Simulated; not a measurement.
# MgO and its competing phases

Level of theory: DFT PBE, scalar-relativistic, plane waves, PAW. Settings: cutoff 420 eV, Γ-centred meshes spaced at most about 0.3 Å⁻¹ (2π included), Gaussian smearing. No spin polarisation.

Energies over the elements count from the elements' standard structures at the same level (O₂ as a molecule), with no fitted energy shifts.

All energies are static (0 K, no zero-point motion).

The competitors are the elements and 2 reference phases of this chemical system (from databases or known types: MgO, MgO2), relaxed at the same level; other known phases may be missing.

The candidate was reached from: 6-connected net, two elements spread over the vertices, changed on relaxing.

```cif
data_structure
_symmetry_space_group_name_H-M 'F-43m'
_symmetry_Int_Tables_number 216
_cell_length_a 4.6123
_cell_length_b 4.6123
_cell_length_c 4.6123
_cell_angle_alpha 90.000
_cell_angle_beta 90.000
_cell_angle_gamma 90.000
_cell_volume 98.12
loop_
_atom_site_label
_atom_site_type_symbol
_atom_site_symmetry_multiplicity
_atom_site_Wyckoff_symbol
_atom_site_fract_x
_atom_site_fract_y
_atom_site_fract_z
_atom_site_occupancy
Mg1 Mg 4 b 0.50000 0.00000 0.00000 1
O1 O 4 c 0.25000 0.25000 0.25000 1
```

Problem. Is it stable, and against what?

Solution. Not the lowest form: another structure of the same formula lies lower. Its formation energy is -2.584 eV/atom. The lowest competing phase at this composition is this:

```json
{"phase": "MgO", "space group": "Fm-3m (No. 225)", "source": "Materials Project", "share of atoms": "1.0000", "ΔE_f (eV/atom)": "-2.685"}
```

The candidate lies 101 meV/atom above this phase. The candidate matches no cell in the subsets of the Crystallography Open Database and the Materials Project at hand. It is metastable at best. Checks: no imaginary mode on a 4×4×4 q mesh. It has the zinc blende type.
